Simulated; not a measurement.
ZrRh:
```
ZrRh
1.0
    3.27944     0.00000     0.00000
    0.00000     3.27944     0.00000
    0.00000     0.00000     3.27944
Rh Zr
1 1
Direct
  0.00000   0.00000   0.00000
  0.50000   0.50000   0.50000
```

This is the r²SCAN-relaxed structure.

Task: All from r²SCAN (plane waves, PAW), unless another level is named. Estimate the formation energy from the elements (no fitted shifts).

Result: -0.80 eV/atom.

Task: Next, the density of states at the Fermi level?

Result: 0.94 states/eV per atom (mean over ±0.08 eV).

Task: Give the gap with spin–orbit coupling.

Result: none (metallic).

Space group Pm-3m (CsCl type). The workflow started from an entry of the Crystallography Open Database (COD), which files this formula under 2 space groups. Whether it is the stable phase at ambient conditions was not checked. The r²SCAN relaxation kept the symmetry of its start; of distortions, only those at the zone centre were tested. No spin polarisation was allowed. The references are the lowest solids computed at this level, not always the standard phases. Spin–orbit coupling is left out wherever it is not named.

Potentials: the later of the program's two PAW sets.
